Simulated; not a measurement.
LiFePO$_{4}$:
```
LiFePO4
1.0
    5.98956     0.00000     0.00000
    0.00000     4.67323     0.00000
    0.00000     0.00000    10.27906
Li Fe P O
4 4 4 16
Direct
  0.75000   0.75000   0.00000
  0.75000   0.25000   0.50000
  0.25000   0.25000   0.50000
  0.25000   0.75000   0.00000
  0.50000   0.22331   0.78177
  0.00000   0.27669   0.21823
  0.00000   0.72331   0.71823
  0.50000   0.77669   0.28177
  0.50000   0.32971   0.09472
  0.00000   0.17029   0.90528
  0.00000   0.82971   0.40528
  0.50000   0.67029   0.59472
  0.50000   0.00375   0.09479
  0.00000   0.49625   0.90521
  0.00000   0.50375   0.40521
  0.50000   0.99625   0.59479
  0.20455   0.03779   0.83343
  0.29545   0.46221   0.16657
  0.29545   0.53779   0.66657
  0.20455   0.96221   0.33343
  0.79545   0.96221   0.33343
  0.70455   0.53779   0.66657
  0.70455   0.46221   0.16657
  0.79545   0.03779   0.83343
  0.00000   0.04185   0.04337
  0.50000   0.45815   0.95663
  0.50000   0.54185   0.45663
  0.00000   0.95815   0.54337
```
The run is spin-polarised; directions of the spins, atom by atom: 0 0 0 0 ↓ ↑ ↑ ↓ 0 0 0 0 0 0 0 0 0 0 0 0 0 0 0 0 0 0 0 0.

Relaxed with r²SCAN. Special points in fractions of this cell's reciprocal vectors: Γ (0.000, 0.000, 0.000); X (0.500, 0.000, 0.000); S (0.500, 0.500, 0.000); Y (0.000, 0.500, 0.000); Z (0.000, 0.000, 0.500); U (0.500, 0.000, 0.500); R (0.500, 0.500, 0.500); T (0.000, 0.500, 0.500).

### Question
List the band energies nearest the valence-band maximum at these points for r²SCAN in a plane-wave PAW code.

### Answer
In eV from the valence-band maximum; about four levels below and three above (degenerate sets whole), none deeper than 8.9 eV; points with the same levels are listed once.

```json
[
 {"k": "Γ ↑", "below": "-2.21 -1.92 -0.09 -0.04", "above": "1.35 1.39 1.45"},
 {"k": "X ↑", "below": "-1.96 -1.74 -0.08 -0.03", "above": "1.41 1.45 1.50"},
 {"k": "S ↑", "below": "-1.97 -1.76 -0.05 0.00", "above": "1.36 1.41 1.51"},
 {"k": "Y ↑", "below": "-2.17 -1.96 -0.07 -0.01", "above": "1.36 1.42 1.45"},
 {"k": "Z ↑", "below": "-2.06 -2.06 -0.06 -0.06", "above": "1.37 1.37 1.50 1.50"},
 {"k": "U ↑", "below": "-1.85 -1.85 -0.05 -0.05", "above": "1.46 1.46 1.49 1.49"},
 {"k": "R ↑", "below": "-1.85 -1.85 -0.03 -0.03", "above": "1.38 1.38 1.51 1.51"},
 {"k": "T ↑", "below": "-2.04 -2.04 -0.04 -0.04", "above": "1.39 1.39 1.46 1.46"}
]
```

Space group Pnma. The workflow started from a Materials Project entry (that database holds measured and hypothetical structures alike); the Crystallography Open Database files this formula in space group No. 62, but the cells were not matched. Whether it is the stable phase at ambient conditions was not checked. Symmetry was held in the r²SCAN relaxation, as lowered by the spin order; its stability against distortions is not shown here. The final state is antiferromagnetic, chosen from 4 collinear starts compared on coarse meshes (ties went to the first, and starts can fall back to one state), not a proven ground state. Other orbital occupations within this spin state were not tried. No Hubbard U is applied. Point labels and valley counts follow the cell and symmetry of the run, lower than the named group.

Potentials: the earlier of the program's two PAW sets. The files were generated under PBE; for other functionals the program regenerates the frozen cores, and for LDA and PBEsol the local potential too.
